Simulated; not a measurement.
Relaxed candidate structures of MgF$_{2}$:

A. Fd-3m, origin choice 1 (No. 227), cF24, AFLOW prototype A2B_cF24_227_c_a (C9, as in SiO2); a = 8.690 Å, b = 8.690 Å, c = 8.690 Å, α = 90.00°, β = 90.00°, γ = 90.00°; F 16d (0.625, 0.625, 0.625); Mg 8b (0.500, 0.500, 0.500); non-magnetic

B. P6/mmm (No. 191), hP3; a = 3.7903 Å, b = 3.7903 Å, c = 6.0561 Å, α = 90.00°, β = 90.00°, γ = 120.00°; F 2d (0.333, 0.667, 0.500); Mg 1b (0.000, 0.000, 0.500); non-magnetic

C. P4/nmm, origin choice 1 (No. 129), tP6; a = 3.5675 Å, b = 3.5675 Å, c = 4.9805 Å, α = 90.00°, β = 90.00°, γ = 90.00°; F 2a (0.000, 0.000, 0.000); F 2c (0.500, 0.000, 0.398); Mg 2c (0.000, 0.500, 0.221); non-magnetic

D. P6₄22 (No. 181), hP9; a = b = 4.001 Å, c = 8.124 Å, α = β = 90.00°, γ = 120.00°; F 6f (0.500, 0.500, 0.418); Mg 3c (0.500, 0.000, 0.000); non-magnetic

E. P-31m (No. 162), hP9, AFLOW prototype AB2_hP9_162_ad_k (as in V2N); a = 5.1084 Å, b = 5.1084 Å, c = 4.4623 Å, α = 90.00°, β = 90.00°, γ = 120.00°; F 6k (0.333, 0.333, 0.239); Mg 1b (0.000, 0.000, 0.500); Mg 2c (0.333, 0.667, 0.000); non-magnetic

Problem. Put the candidates in order of energy per atom, lowest first, for PBE (plane waves to 420 eV, PAW, scalar-relativistic).

Solution. E (reference), A (+93 meV/atom), C (+202 meV/atom), D (+275 meV/atom), B (+884 meV/atom)

Problem. Give each candidate's band gap.

Solution. No candidate is metallic. A: 6.48 eV (no spin-orbit coupling); B: 2.54 eV (no spin-orbit coupling); C: 5.53 eV (no spin-orbit coupling); D: 4.84 eV (no spin-orbit coupling); E: 6.83 eV (no spin-orbit coupling).

The lowest structure calculated, P4₂/mnm, tP6, rutile type, non-magnetic, is not among these; it lies 0.04 eV/atom below the lowest of them. 1 run with a doubtful electronic state, a coarser numerical grid, an end not at rest or a source that can't be used is left out. 2 other generated cells of layers, chains or molecules, poorly bound without dispersion, are left out. B is also layered: its flat sheets lie 6.06 Å apart, a spacing that PBE without dispersion doesn't set reliably. Each run could gain symmetry but not lose that of its start, so entries can be saddle points. All of these are generated cells (placed on structure types, drawn at random, substituted or restacked) that were not matched to a known phase here. Each structure is listed in the lowest spin state found for it. Energies are at zero temperature and pressure, without zero-point motion. No spin polarisation in the result. Gaps of cells over 8 atoms come from the SCF mesh and high-symmetry points alone.
